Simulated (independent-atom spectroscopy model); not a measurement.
Angle-resolved photoemission from 4.4 nm BaTiO₃ on SiO₂

Calculated: angle-resolved photoelectron peak ratio of a uniform film on a substrate, with effective attenuation lengths from TPP-2M inelastic mean free paths (nominal band gaps) corrected for elastic scattering by the single-scattering albedo, Dirac-Hartree-Slater cross sections, magic-angle geometry in the dipole approximation. Angles are from the surface normal. Film BaTiO₃ (5.98 g/cm³) on SiO₂ (2.2 g/cm³), photon energy 9251.7 eV, peaks Ba 2p3/2 (film) and Si 1s (substrate).

Attenuation lengths: 5.22 nm for the film peak in the film, 8.98 nm for the substrate peak in the film and 15.2 nm in the substrate.

The ratio is R = R∞·[1 − exp(−d/(L_f cos θ))]/exp(−d/(L_s cos θ)), with L_f and L_s the first two lengths and R∞ = 2.566 the ratio of the bulk signals, which holds the third.

| emission angle (°) | film/substrate ratio |
| --- | --- |
| 0 | 2.39 |
| 10 | 2.43 |
| 20 | 2.56 |
| 30 | 2.81 |
| 40 | 3.25 |
| 45 | 3.57 |
| 50 | 4.02 |
| 55 | 4.64 |
